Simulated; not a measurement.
According to PBEsol in a plane-wave PAW code, CdSiN$_{2}$ in the trigonal phase (R-3m; Cd on 3a, Si on 3b, N on 6c) relaxes to a = 2.894 Å, c = 16.397 Å. Si has 6 nearest neighbours from 1.94 Å (octahedral). Its formation energy from the elements is -0.26 eV/atom, with no fitted shifts.

The Kohn–Sham gap is 1.26 eV (indirect). Electrons at the band edge weigh 0.14, 0.31, 0.31 mₑ (principal values). The hole mass is 0.32, 0.95, 1.6 mₑ (principal values).

An equation-of-state fit gives a bulk modulus of 217 GPa. The relaxed-ion elastic constants in GPa are C11 = 445, C12 = 128, C13 = 100, C14 = -12.5, C33 = 417, C44 = 40.5. The elastic constants imply a Debye temperature near 562 K. Perturbation theory gives ε∞ = 7.71 (xx = yy), 11.5 (zz). Letting the ions move raises it to ε0 = 65.7 (xx = yy), 25.6 (zz). Born charges are Cd +2.54, Si +3.96, N -3.25 e. Without the LO–TO term the highest mode at Γ lies at 673 cm^-1.

The start of the workflow was typed in or built on a structure type; neither database checked (COD, Materials Project) lists it. Whether it is the stable phase at ambient conditions was not checked. The cell was relaxed with PBEsol under the symmetry of its start; its stability against distortions is not shown here. The references are the lowest solids computed at this level, not always the standard phases (solids in place of the gases). Spin–orbit coupling is left out wherever it is not named.

Potentials: the earlier of the program's two PAW sets. The files were generated under PBE; for other functionals the program regenerates the frozen cores, and for LDA and PBEsol the local potential too.
